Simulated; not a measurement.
NbO in a hypothetical tetragonal cell:
```
CELL_PARAMETERS angstrom
      2.90084     0.00000     0.00000
      0.00000     2.90084     0.00000
      0.00000     0.00000     3.83453
ATOMIC_POSITIONS crystal
  Nb 0.00000 0.00000 0.00000
  O  0.00000 0.00000 0.50000
```

Relaxed with r²SCAN+D4. Special points in fractions of this cell's reciprocal vectors: Γ (0.000, 0.000, 0.000); X (0.000, 0.500, 0.000); M (0.500, 0.500, 0.000); Z (0.000, 0.000, 0.500); R (0.000, 0.500, 0.500); A (0.500, 0.500, 0.500).

List the band energies nearest the Fermi level at these points for the unnamed program at the r²SCAN+D4 level (PAW).

In eV from the Fermi level; about four levels below and three above (degenerate sets whole), none deeper than 8.9 eV; points with the same levels are listed once.

```csv
k,below,above
Γ,-3.37 -2.61 -2.61 -2.51,2.49 2.49 3.87
X,-3.10 -2.39 -2.15 -0.75,1.48 2.81 3.43
M,-4.34 -4.34 -3.09 -2.90,0.02 0.02 5.35
Z,-3.77 -3.71 -3.71 -2.42,3.89 4.58 4.87 4.87
R,-7.42 -6.48 -3.44 -1.90,1.55 2.69 3.06
A,-7.21 -5.77 -5.77 -2.84,3.44 3.44 5.36
```

Space group P4/mmm. The workflow started from an entry of the Crystallography Open Database (COD); the relaxed space group is not among those it files for this formula. COD files the formula under space group No. 47, 221, 225. The cell is what the filed one collapsed to on relaxation, not the known ambient phase of NbO, which is cubic with ordered vacancies. The cell was relaxed with r²SCAN+D4 under the symmetry of its start; whether a distortion lowers the energy is not shown. No spin polarisation was allowed. The volume moved by -64 % from the start of the relaxation. The volume fell by over 15 % from the filed cell, which may lack light atoms or belong to other conditions. With an odd number of electrons in the cell and no spin polarisation, the count alone makes it a metal. Spin–orbit coupling is left out wherever it is not named.

Potentials: the later of the program's two PAW sets.
